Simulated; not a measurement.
AlP in space group P6_3/mmc (No. 194; Al on 2c, P on 2d) at seven volumes, LDA (plane waves, PAW), shape and atoms relaxed at each. One row is withheld.

```tsv
V (Å³/atom)	P (GPa)
17.334	9.74
17.905	5.97
18.477	2.75
19.048	0.00
19.619	-2.33
20.191	-4.27
20.762	?
```

Problem. Fit the shown pressures and predict the withheld one.

Solution. P = (3/2)B₀(x^(7/2) − x^(5/2))[1 + (3/4)(B′ − 4)(x − 1)] with x = (V₀/V)^(2/3). Least squares on the six rows gives V₀ = 19.050 Å³/atom, B₀ = 83.8 GPa, B′ = 4.42. At V = 20.762, x = 0.9442 and P = -5.97 GPa. The run itself gave -5.89 GPa.

A made-up cell: these elements were put on the sites of a structure type; neither database checked (COD, Materials Project) lists it. It is not the phase usual at ambient conditions (space group No. 216). The LDA relaxation kept the symmetry of its start. At this level the phase is dynamically unstable (imaginary phonons). Al and P sit directly above each other in neighbouring layers, close enough to bond, so this is not a crystal of weakly bound layers.

Potentials: the later of the program's two PAW sets.
